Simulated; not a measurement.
MgB₂, relaxation

Input:

```yaml
crystal:
  lattice:
    - [3.21661328, -0.08925264, 0.00125095]
    - [-1.68560155, 2.85735891, 0.03728675]
    - [0.00142879, 0.04999241, 3.54698291]
  atoms:
    - { symbol: Mg, position: [0.972739, 0.013536, 0.992277] }
    - { symbol: B, position: [0.334581, 0.665362, 0.4937] }
    - { symbol: B, position: [0.664834, 0.34545, 0.500526] }
kpoints:
  mp_grid: { grid: [7, 6, 5], shift: [0.0, 0.0, 0.5] }
magnetization:
  spin_polarized: false
scf:
  occupations: { method: gaussian, width: 0.046 }
  lower_state_search: "off"
hamiltonian:
  pseudopotentials: { kind: paw }
  xc: r2scan
basis:
  ecutwfc: 500
  fft_grid_basis: typed
relax:
  max_steps: 40
output:
  forces: true
  stress: true
  eigenvalues: true
  bader: true
  populations: true
  elf: true
  write_potential: true
  volumetric_format: npy
  dos:
    e_range: [-12, 8]
    de: 0.05
    projected: { site_lists: { B: [B], Mg: [Mg] } }
checkpoint:
  read: saved_state
```

The command:

```bash
dft run input.yaml --threads 2 --pin off --max-ram 3584MiB --backend cpu --events-out ev --progress --plain --runs-dir out
```

Origin of the cell: a known structure type with other elements, at an estimated volume, so it need not be a known compound.

The saved state is a converged single point of the same cell.

Steps:

```csv
step,ΔF (meV/atom),max force component (eV/Å),SCF iterations,step was
1,0.0,0.485,4,accepted
2,-7.3,0.370,5,accepted
3,-14.3,0.117,5,accepted
4,-14.7,0.010,4,accepted
5,-14.7,0.007,3,accepted
```

Step 1, with forces in eV/Å:

```xyz
3
Lattice="3.217 -0.089 0.001 -1.686 2.857 0.037 0.001 0.050 3.547" Properties=species:S:1:pos:R:3:forces:R:3 pbc="T T T" step=1
Mg    3.108    0.001    3.521    0.360   -0.056    0.090
B    -0.045    1.896    1.776   -0.485    0.104    0.159
B     1.557    0.953    1.789    0.125   -0.048   -0.249
```

Step 2, with forces in eV/Å:

```xyz
3
Lattice="3.217 -0.089 0.001 -1.686 2.857 0.037 0.001 0.050 3.547" Properties=species:S:1:pos:R:3:forces:R:3 pbc="T T T" step=2
Mg    3.147   -0.006    3.528    0.148   -0.036    0.041
B    -0.070    1.902    1.791   -0.371    0.156   -0.121
B     1.543    0.954    1.768    0.222   -0.120    0.080
```

Step 3, with forces in eV/Å:

```xyz
3
Lattice="3.217 -0.089 0.001 -1.686 2.857 0.037 0.001 0.050 3.547" Properties=species:S:1:pos:R:3:forces:R:3 pbc="T T T" step=3
Mg    3.174   -0.014    3.533    0.004   -0.004   -0.004
B    -0.120    1.921    1.783    0.097    0.117   -0.009
B     1.566    0.944    1.770   -0.102   -0.112    0.013
```

Step 5, with forces in eV/Å:

```xyz
3
Lattice="3.217 -0.089 0.001 -1.686 2.857 0.037 0.001 0.050 3.547" Properties=species:S:1:pos:R:3:forces:R:3 pbc="T T T" step=5
Mg    3.174   -0.015    3.533    0.000    0.000    0.000
B    -0.114    1.929    1.783   -0.007    0.001    0.000
B     1.560    0.937    1.771    0.007   -0.001    0.000
```

| Item | Value |
| --- | --- |
| Free energy lowered by | 14.7 meV/atom |
| Final pressure | -15.07 GPa |
| Relaxation steps listed | 5 |

Caveats: the SCF threshold is looser than advised for a stress; the k mesh is coarse if the cell is a metal.

Time: 60 s on 2 threads of Arm Neoverse V1, with other jobs on the host, peak memory 0.45 GiB, from a saved density.
